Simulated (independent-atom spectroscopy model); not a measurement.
**X-ray reflectivity of W / SiO₂**

Simulated: specular X-ray reflectivity by Parratt recursion with Névot-Croce roughness and Henke factors; no beam divergence or background; θ is the grazing angle of incidence, not 2θ. Photon energy 8047.8 eV; layers from the top.

| layer | density (g/cm³) | thickness (nm) | roughness of its top (nm) |
| --- | --- | --- | --- |
| W | 19.3 | 55.9 | 0.91 |
| SiO₂ | 2.2 | substrate | 0.33 |

(θ (°), log₁₀ R): (0.070, -0.01), (0.090, -0.01), (0.110, -0.02), (0.130, -0.02), (0.150, -0.02), (0.170, -0.03), (0.190, -0.03), (0.210, -0.03), (0.230, -0.04), (0.250, -0.04), (0.270, -0.05), (0.290, -0.05), (0.310, -0.06), (0.330, -0.06), (0.350, -0.07), (0.370, -0.07), (0.390, -0.08), (0.410, -0.09), (0.430, -0.10), (0.450, -0.11), (0.470, -0.13), (0.490, -0.15), (0.510, -0.19), (0.530, -0.25), (0.550, -0.37), (0.570, -0.57), (0.590, -0.75), (0.610, -0.91), (0.630, -1.08), (0.650, -1.15), (0.670, -1.33), (0.690, -1.40), (0.710, -1.46), (0.730, -1.73), (0.750, -1.59), (0.770, -1.84), (0.790, -1.96), (0.810, -1.79), (0.830, -2.17), (0.850, -2.19)

The reflectivity stays below one half from 0.55° on. Away from its ends the grid shows 2 minima deeper than 0.02 in log₁₀ R, and log₁₀ R is -2.2 at 0.85°. Above the critical angle this step would barely resolve the fastest fringes.
